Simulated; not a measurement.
SmMg2:
```
SmMg2
1.0
    0.00000     4.43484     4.43484
    4.43484     0.00000     4.43484
    4.43484     4.43484     0.00000
Sm Mg
2 4
Cartesian
  4.43484   4.43484   4.43484
  6.65226   6.65226   6.65226
  1.10871   1.10871   1.10871
  1.10871   3.32613   3.32613
  3.32613   3.32613   1.10871
  3.32613   1.10871   3.32613
```
Starting moments (μB, in the order of the atoms Sm Sm Mg Mg Mg Mg): 6.4 6.4 0.0 0.0 0.0 0.0.

Relaxed with r²SCAN. Special points in fractions of this cell's reciprocal vectors: Γ (0.000, 0.000, 0.000); X (0.500, 0.000, 0.500); U (0.625, 0.250, 0.625); K (0.375, 0.375, 0.750); L (0.500, 0.500, 0.500); W (0.500, 0.250, 0.750).

### Question
List the band energies nearest the Fermi level at these points for the unnamed program at the r²SCAN level (PAW).

### Answer
In eV from the Fermi level; about four levels below and three above (degenerate sets whole), none deeper than 8.9 eV; points with the same levels are listed once.

```tsv
k	below	above
Γ ↑	-0.11 -0.11 -0.11 -0.09 -0.09 -0.09	0.60 0.97 1.64
X ↑	-0.17 -0.17 -0.17 -0.17	0.82 0.82 0.85 0.85
U ↑	-0.17 -0.17 -0.17 -0.16 -0.16	0.28 0.59 0.76
L ↑	-0.18 -0.18 -0.14 -0.14 -0.03	0.16 0.48 0.48
W ↑	-0.17 -0.17 -0.16 -0.16	0.21 0.21 0.82 0.82
Γ ↓	-0.33 -0.33 -0.33 -0.11 -0.11	1.90 3.62 3.62 3.62
X ↓	-1.35 -1.35 -1.34 -1.34	1.59 1.59 2.05 2.05
U ↓	-3.89 -2.50 -1.38 -1.00	0.23 0.85 1.09
L ↓	-3.89 -1.35 -1.35 -1.11	0.20 0.20 1.03
W ↓	-4.03 -4.03 -2.24 -2.24	0.09 0.09 0.61 0.61
```

Space group Fd-3m (cubic Laves (MgCu2 type)). The workflow started from an entry of the Crystallography Open Database (COD). Its standing as an ambient phase is unchecked. Symmetry was held in the r²SCAN relaxation; whether a distortion lowers the energy is not shown. The final state is ferromagnetic, the only order run, not a proven ground state. The 4f shell is in the valence, and the state reached may lie above the lowest one. Other orbital occupations within this spin state were not tried. No Hubbard U is applied. Scalar-relativistic: spin–orbit coupling is off unless named, which matters more the heavier the elements.

Potentials: the later of the program's two PAW sets.
